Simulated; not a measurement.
**Is this BiSb3O2 stable against decomposition?**

Theory: DFT PBE, scalar-relativistic, plane waves, PAW. All cells share a 420 eV cutoff and Γ-centred k meshes spaced at most about 0.3 Å⁻¹ (about 0.25 or finer for metals, 2π included). No spin polarisation.

The zero of energy is the elements' standard structures at the same level (O₂ as a molecule); no fitted shifts are applied.

These are static total energies at zero pressure. No dispersion correction is applied, so the spacing and binding between layers, chains or molecules are poorly described (Sb2O3 Pccn). These runs have no spin–orbit coupling, which can matter for Bi and Sb.

The competitors are the elements and 14 reference phases of this chemical system (from databases or known types, among them Bi13O20, Bi2O3, Bi3O2, Bi3Sb, Bi3SbO7, Bi4O7, BiO2, BiSb), relaxed at the same level; some compounds that the Crystallography Open Database lists (SbO3) aren't among them, so the margin is a lower bound.

The candidate was reached from: Er2Mg3Ru type (P4/mmm).

```xyz
6
Lattice="3.1292 0.0000 0.0000 0.0000 3.1292 0.0000 0.0000 0.0000 12.4795" Properties=species:S:1:pos:R:3 pbc="T T T"
Sb    0.0000    0.0000    8.9391
Sb    0.0000    0.0000    3.5404
Sb    1.5646    1.5646    6.2397
Bi    0.0000    0.0000    0.0000
O     1.5646    1.5646   11.1610
O     1.5646    1.5646    1.3185
```

Task: Is it stable, and against what?

Result: Not stable. Its formation energy is -0.063 eV/atom. The lowest competing mixture at this composition is this:

| phase | space group | source | share of atoms | ΔE_f (eV/atom) |
| --- | --- | --- | --- | --- |
| Sb | - | element | 0.1111 | -0.0015 |
| BiSb | R3m (No. 160) | Materials Project | 0.3333 | -0.008 |
| Sb2O3 | Pccn (No. 56) | Materials Project | 0.5556 | -1.283 |

The lowest database cell of Sb (-0.0015) lies slightly below the reference, hence the non-zero entry.

The mixture lies at -0.716 eV/atom, and the candidate lies at least 0.65 eV/atom above it. The candidate matches no cell in the subsets of the Crystallography Open Database and the Materials Project at hand. A phase this far over the hull is unlikely to be made.
